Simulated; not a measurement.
According to DFT-PBE+D3(BJ) with PAW potentials, SiGeBN in the trigonal phase (R3m; B on 3a, N on 3a, Ge on 3a, Si on 3a) relaxes to a = 3.264 Å, c = 16.327 Å. Against the elements it lies at 0.17 eV/atom, with no fitted shifts.

Electronic character: metallic (no gap).

The start of the workflow was typed in or built on a structure type; neither database checked (COD, Materials Project) lists it. Whether it is the stable phase at ambient conditions was not checked. The cell was relaxed with PBE+D3(BJ) under the symmetry of its start; its stability against distortions is not shown here. Its formation energy is positive at this level, so the cell may be metastable or incomplete. The references are the lowest solids computed at this level, not always the standard phases (solids in place of the gases). Spin–orbit coupling is left out wherever it is not named.

Potentials: the earlier of the program's two PAW sets.
